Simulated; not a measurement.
Here is the system:

HfC:
```xyz
2
Lattice="3.2011 0.0000 0.0000 -1.6005 2.7722 0.0000 0.0000 0.0000 2.8883" Properties=species:S:1:pos:R:3 pbc="T T T"
Hf     0.0000     0.0000     0.0000
C      0.0000     1.8481     1.4441
```

This is the PBEsol-relaxed structure.

Task: All from DFT-PBEsol with PAW potentials, unless another level is named. Predict the electronic character.

Result: metallic (no gap).

Task: Next, the formation energy from the elements (no fitted shifts)?

Result: -0.21 eV/atom.

Task: Give the density of states at the Fermi level.

Result: 0.05 states/eV per atom (mean over ±0.08 eV).

Task: Next, the gap with spin–orbit coupling?

Result: none (metallic).

Space group P-6m2. The start of the workflow was typed in or built on a structure type; neither database checked (COD, Materials Project) lists it. It is not the phase usual at ambient conditions (space group No. 225). The cell was relaxed with PBEsol under the symmetry of its start; whether a distortion lowers the energy is not shown. No spin polarisation was allowed. The references are the lowest solids computed at this level, not always the standard phases. Scalar-relativistic: spin–orbit coupling is off unless named, which matters more the heavier the elements.

Potentials: the earlier of the program's two PAW sets. The files were generated under PBE; for other functionals the program regenerates the frozen cores, and for LDA and PBEsol the local potential too.
